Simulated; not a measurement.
KZnF3 (cubic perovskite), relaxed and computed with several functionals (plane waves, PAW). Much of their spread follows the volume that each gives.

| functional | V (Å³/atom) | B₀ by P(V) fit (GPa) |
|---|---|---|
| r²SCAN | 13.25 | 84.6 |
| PBE | 14.06 | 69.9 |
| LDA | 12.55 | ? |
| HSE06 | 13.57 | 77.4 |

Fit a straight line to ln B₀ against ln V and predict the withheld value.

Least squares on the 3 shown rows: ln B₀ = -3.19 × ln V + (12.676), with a scatter of 1 %. For LDA this gives 100. The run itself gave 95.4, further off than the scatter of the fit. But LDA's volume lies below all three fitted ones, and a line through three points is poorly fixed out there, so the miss alone doesn't show that LDA departs from the trend.

All cells were relaxed under the symmetry of their starts (and spin orders); stability against distortions was not tested throughout.

Potentials: the later of the program's two PAW sets.

The program is a plane-wave DFT code.
